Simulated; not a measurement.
In2HgTe4:
```
CELL_PARAMETERS angstrom
     -3.11621     3.11621     6.19948
      3.11621    -3.11621     6.19948
      3.11621     3.11621    -6.19948
ATOMIC_POSITIONS crystal
  In 0.25000 0.75000 0.50000
  In 0.50000 0.50000 0.00000
  Hg 0.00000 0.00000 0.00000
  Te 0.85852 0.36147 0.94043
  Te 0.63853 0.57896 0.49705
  Te 0.42104 0.91809 0.05957
  Te 0.08191 0.14148 0.50295
```

Cartesian axes are those of the cell as given.

Give the proper piezoelectric stress tensor with relaxed ions from the unnamed program at the PBEsol level (PAW).

In C/m², rows x, y, z, Voigt columns; mesh uncertainty up to 0.00.
```
 0.00   0.00   0.00  -0.15  -0.02   0.00
 0.00   0.00   0.00   0.02  -0.15   0.00
-0.03   0.03   0.00   0.00   0.00  -0.20
```

The elastic tensor of the same run (GPa):

```csv
,1,2,3,4,5,6
1,37.6,19.4,21.1,0.0,0.0,-0.1
2,19.4,37.6,21.1,0.0,0.0,0.1
3,21.1,21.1,39.2,0.0,0.0,0.0
4,0.0,0.0,0.0,20.0,0.0,0.0
5,0.0,0.0,0.0,0.0,20.0,0.0
6,-0.1,0.1,0.0,0.0,0.0,19.9
```

Convert to strain constants d = e·S.

In pC/N:
```
  0.0    0.0    0.0   -7.3   -0.9    0.0
  0.0    0.0    0.0    0.9   -7.3    0.0
 -1.8    1.8    0.0    0.0    0.0  -10.2
```

Space group I-4. The workflow started from a Materials Project entry (that database holds measured and hypothetical structures alike); the Crystallography Open Database files this formula in space group No. 82, but the cells were not matched. Its standing as an ambient phase is unchecked. Symmetry was held in the PBEsol relaxation; its stability against distortions is not shown here. Signs of piezoelectric constants follow the polarity of the cell as given. Scalar-relativistic: spin–orbit coupling is off unless named, which matters more the heavier the elements.

Potentials: the later of the program's two PAW sets.
